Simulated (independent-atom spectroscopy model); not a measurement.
## LaNi₂: neutron scattering length density

Material: LaNi₂, density 8.709 g/cm³ (from a cell in the Crystallography Open Database). Computed from tabulated neutron scattering lengths and cross sections; absorption goes as the wavelength, and magnetic scattering is left out.

Input settings:

```yaml
task: "neutron"
elements: ["La", "Ni"]
counts: [1, 2]
density: 8.709   # g/cm^3
wavelength: 2.5   # A
hydrogen: "none present"
```

Wavelength 2.5 Å.

```
Scattering length density                                : 5.90 × 10⁻⁶ Å⁻²
Critical q                                               : 0.0172 Å⁻¹
Absorption coefficient                                   : 0.511 cm⁻¹
Incoherent coefficient                                   : 0.236 cm⁻¹
N × coherent cross section (no crystal structure)        : 0.719 cm⁻¹
1/e length, absorption and incoherent                    : 13.4 mm
X-ray scattering length density at Cu Kα (rₑNΣf₁, Henke) : 60.9 × 10⁻⁶ Å⁻²
```
